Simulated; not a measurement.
InSb:
```
InSb
1.0
    4.17345     0.00000     0.00000
   -2.08673     3.61432     0.00000
    0.00000     0.00000     7.34891
In Sb
2 2
Direct
  0.00000   0.00000   0.00000
  0.00000   0.00000   0.50000
  0.33333   0.66667   0.25000
  0.66667   0.33333   0.75000
```

Relaxed with PBEsol. Special points in fractions of this cell's reciprocal vectors: Γ (0.000, 0.000, 0.000); M (0.500, 0.000, 0.000); K (0.333, 0.333, 0.000); A (0.000, 0.000, 0.500); L (0.500, 0.000, 0.500); H (0.333, 0.333, 0.500).

Q: List the band energies nearest the Fermi level at these points for PBEsol with spin–orbit coupling (plane waves, PAW).

A: In eV from the Fermi level; about four levels below and three above (degenerate sets whole), none deeper than 8.9 eV; points with the same levels are listed once.

| k | below | above |
|---|---|---|
| Γ | -0.79 -0.79 -0.59 -0.59 | 0.03 0.03 0.33 0.33 |
| M | -3.50 -3.50 -1.92 -1.92 | 0.30 0.30 1.14 1.14 |
| K | -2.52 -2.52 -2.36 -2.36 | 4.34 4.34 4.81 4.81 |
| A | -4.48 -4.48 -4.48 -4.48 | 0.12 0.12 0.12 0.12 |
| L | -0.70 -0.70 -0.70 -0.70 | 3.02 3.02 3.02 3.02 |
| H | -0.32 -0.32 -0.21 -0.21 | 0.16 0.16 0.25 0.25 |

Space group P6_3/mmc (NiAs type). The start of the workflow was typed in or built on a structure type; neither database checked (COD, Materials Project) lists it. It is not the phase usual at ambient conditions (space group No. 216). The PBEsol relaxation kept the symmetry of its start; of distortions, only those at the zone centre were tested.

Potentials: the earlier of the program's two PAW sets. The files were generated under PBE; for other functionals the program regenerates the frozen cores, and for LDA and PBEsol the local potential too.
